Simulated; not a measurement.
AgI:
```cif
data_Ag4I4
_chemical_formula_sum 'Ag4 I4'
_space_group_name_H-M_alt 'F-43m'
_space_group_IT_number 216
_space_group_name_Hall 'F -4 2 3'
_cell_length_a 6.34809
_cell_length_b 6.34809
_cell_length_c 6.34809
_cell_angle_alpha 90.000
_cell_angle_beta 90.000
_cell_angle_gamma 90.000
loop_
_atom_site_label
_atom_site_type_symbol
_atom_site_symmetry_multiplicity
_atom_site_Wyckoff_symbol
_atom_site_fract_x
_atom_site_fract_y
_atom_site_fract_z
_atom_site_occupancy
Ag1 Ag 4 a 0.00000 0.00000 0.00000 1
I1 I 4 d 0.75000 0.75000 0.75000 1
```
(The calculation used a cell of 2 atoms; values per cell refer to that cell.)

Relaxed with LDA.

**Question.** Which orbitals make up the states near the band edges at the LDA level (PAW)?

**Answer.** Top 1 eV of the valence band: I 5p 65 %, Ag 4d 32 %. Bottom 1 eV of the conduction band: Ag 5s 65 %, I 5p 17 %, I 5s 15 %. Projections are on Löwdin-orthogonalised atomic valence shells; empty p or d shells of many metals are not among them.

**Question.** Tabulate the density of states.

**Answer.** States/eV per cell of 2 atoms, in 0.25 eV bins, energy from the valence-band maximum.

```
E (eV)  total  Ag 4d  I 5p  Ag 5s
------  -----  -----  ----  -----
-7.85    0.00   0.00  0.00   0.00
-7.60    0.00   0.00  0.00   0.00
-7.35    0.00   0.00  0.00   0.00
-7.10    0.00   0.00  0.00   0.00
-6.85    0.00   0.00  0.00   0.00
-6.60    0.00   0.00  0.00   0.00
-6.35    0.00   0.00  0.00   0.00
-6.10    0.00   0.00  0.00   0.00
-5.85    0.00   0.00  0.00   0.00
-5.60    0.00   0.00  0.00   0.00
-5.35    0.00   0.00  0.00   0.00
-5.10    0.25   0.07  0.13   0.04
-4.85    4.53   1.78  2.19   0.51
-4.60    8.90   4.70  3.74   0.41
-4.35    8.04   4.44  3.20   0.35
-4.10    2.29   1.29  0.91   0.08
-3.85    0.00   0.00  0.00   0.00
-3.60    1.41   1.38  0.01   0.01
-3.35   14.56  14.22  0.17   0.10
-3.10    3.10   2.74  0.20   0.06
-2.85    1.82   1.39  0.27   0.09
-2.60    0.97   0.65  0.21   0.06
-2.35    1.50   0.75  0.63   0.06
-2.10    2.17   0.97  1.06   0.06
-1.85    2.54   1.05  1.35   0.05
-1.60    2.65   1.02  1.51   0.05
-1.35    2.51   0.90  1.50   0.04
-1.10    2.46   0.83  1.53   0.03
-0.85    2.09   0.68  1.34   0.02
-0.60    1.22   0.39  0.79   0.01
-0.35    0.75   0.24  0.50   0.00
-0.10    0.24   0.07  0.16   0.00
0.15     0.00   0.00  0.00   0.00
0.40     0.00   0.00  0.00   0.00
0.65     0.00   0.00  0.00   0.00
0.90     0.00   0.00  0.00   0.00
1.15     0.00   0.00  0.00   0.00
1.40     0.02   0.00  0.00   0.01
1.65     0.04   0.00  0.01   0.03
1.90     0.07   0.00  0.01   0.05
2.15     0.12   0.00  0.02   0.08
2.40     0.20   0.00  0.04   0.12
2.65     0.52   0.00  0.09   0.31
2.90     0.70   0.00  0.13   0.41
3.15     0.77   0.00  0.15   0.44
3.40     1.23   0.01  0.20   0.55
3.65     1.90   0.02  0.28   0.72
3.90     1.84   0.02  0.32   0.72
4.15     1.09   0.01  0.19   0.38
4.40     1.04   0.01  0.15   0.29
4.65     0.93   0.01  0.10   0.17
4.90     1.27   0.01  0.09   0.14
5.15     2.19   0.01  0.12   0.20
5.40     1.26   0.01  0.04   0.05
5.65     0.76   0.00  0.02   0.01
5.90     1.74   0.01  0.03   0.03
```

Symmetry was held in the LDA relaxation. No spin polarisation was allowed. Spin–orbit coupling is left out wherever it is not named.

Potentials: the earlier of the program's two PAW sets. The files were generated under PBE; for other functionals the program regenerates the frozen cores, and for LDA and PBEsol the local potential too.
